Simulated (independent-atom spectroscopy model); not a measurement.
## X-ray reflectivity of CeO₂ / Fe / PbS / In₂O₃ / Al₂O₃

Model calculation of the specular X-ray reflectivity by Parratt recursion with Névot-Croce roughness and Henke factors; no beam divergence or background; θ is the grazing angle of incidence, not 2θ. Photon energy 17479.3 eV; layers from the top.

| layer | density (g/cm³) | thickness (nm) | roughness of its top (nm) |
| --- | --- | --- | --- |
| CeO₂ | 6.22 | 1.82 | 0.39 |
| Fe | 6.74 | 2.19 | 0.19 |
| PbS | 6.67 | 26.8 | 0.73 |
| In₂O₃ | 6.57 | 17.8 | 0.71 |
| Al₂O₃ | 3.95 | substrate | 0.88 |

(θ (°), log₁₀ R): (0.060, -0.02), (0.070, -0.02), (0.080, -0.02), (0.090, -0.03), (0.100, -0.04), (0.110, -0.04), (0.120, -0.06), (0.130, -0.07), (0.140, -0.11), (0.150, -0.20), (0.160, -0.41), (0.170, -0.58), (0.180, -0.88), (0.190, -0.85), (0.200, -1.14), (0.210, -1.14), (0.220, -1.32), (0.230, -1.55), (0.240, -1.41), (0.250, -1.50), (0.260, -1.84), (0.270, -1.86), (0.280, -1.80), (0.290, -2.00), (0.300, -2.13), (0.310, -2.05), (0.320, -2.17), (0.330, -2.51), (0.340, -2.50), (0.350, -2.35), (0.360, -2.48), (0.370, -2.79), (0.380, -2.83), (0.390, -2.77), (0.400, -2.96), (0.410, -3.17), (0.420, -3.03), (0.430, -3.01), (0.440, -3.31), (0.450, -3.68), (0.460, -3.42), (0.470, -3.34), (0.480, -3.57), (0.490, -3.79), (0.500, -3.67), (0.510, -3.71), (0.520, -3.99), (0.530, -3.95), (0.540, -3.72), (0.550, -3.76), (0.560, -4.07), (0.570, -4.15), (0.580, -3.92), (0.590, -3.90), (0.600, -4.04), (0.610, -4.06), (0.620, -3.98), (0.630, -4.04), (0.640, -4.20), (0.650, -4.15)

The reflectivity stays below one half from 0.16° on. Away from its ends the grid shows 13 minima deeper than 0.02 in log₁₀ R, and log₁₀ R is -4.1 at 0.65°.
